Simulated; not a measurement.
YN (rock salt, space group No. 225) at seven volumes, the unnamed program at the r²SCAN level (PAW), scaled uniformly. One row is withheld.

```
V (Å³/atom)  P (GPa)  gap on the k-mesh (eV)
-----------  -------  ----------------------
13.348         19.46                    0.40
13.788         11.94                    0.47
14.228             ?                       ?
14.668          0.00                    0.58
15.108         -4.71                    0.63
15.548         -8.74                    0.67
15.988        -12.20                    0.70
```

Question: Fit the shown pressures and predict the withheld one.

Answer: P = (3/2)B₀(x^(7/2) − x^(5/2))[1 + (3/4)(B′ − 4)(x − 1)] with x = (V₀/V)^(2/3). Least squares on the six rows gives V₀ = 14.668 Å³/atom, B₀ = 169 GPa, B′ = 4.17. At V = 14.228, x = 1.0205 and P = 5.48 GPa. The run itself gave 5.51 GPa.

Question: Do the same for the gap.

Answer: A parabola in y = ln(V/V₀) gives E_g = 0.58 + (1.6)y + (-3)y² eV; at y = -0.0305 that is 0.53 eV. The run gave 0.53 eV.

Space group Fm-3m (rock salt). The cell was relaxed with r²SCAN under the symmetry of its start. The run is not spin-polarised. Scalar-relativistic: spin–orbit coupling is off unless named, which matters more the heavier the elements.

Potentials: the earlier of the program's two PAW sets. The files were generated under PBE; for other functionals the program regenerates the frozen cores, and for LDA and PBEsol the local potential too.
